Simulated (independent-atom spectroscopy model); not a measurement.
**X-ray fluorescence of ThS₂**

Material: ThS₂, density 7.353 g/cm³ (from a cell in the Crystallography Open Database). Simulated primary fluorescence of a thick homogeneous sample (Sherman equation, xraylib cascade cross sections); no secondary enhancement or detector response. Only a fixed set of main lines is modelled (Kα, Kβ; from Sc Lℓ, Lη, Lα, Lβ1-4,6,15, Lγ1-3; from Gd Mα and Mβ, which are rough), and Siegbahn partners within 80 eV are merged at their weighted mean. Lines under 1 keV or 0.3 % are left out.

Conditions: 17.479 keV photons, incidence 60°, take-off 40° from the surface.

| energy (keV) | assignment | relative intensity | depth (μm) |
| --- | --- | --- | --- |
| 2.996 | Th Mα1,2 | 2.5 | 0.96 |
| 3.147 | Th Mβ | 1.2 | 1.1 |
| 11.118 | Th Lℓ | 5.3 | 5.2 |
| 12.809 | Th Lα2 | 11.2 | 6.5 |
| 12.968 | Th Lα1 | 100.0 | 6.6 |
| 14.970 | Th Lβ6 | 2.0 | 8.0 |
| 15.619 | Th Lβ2,15 | 29.0 | 8.4 |

The depth is the 1/e sampling depth of each line in this geometry.

No peak is listed for S: its lines are not excited, lie outside the range or fall under the cut.
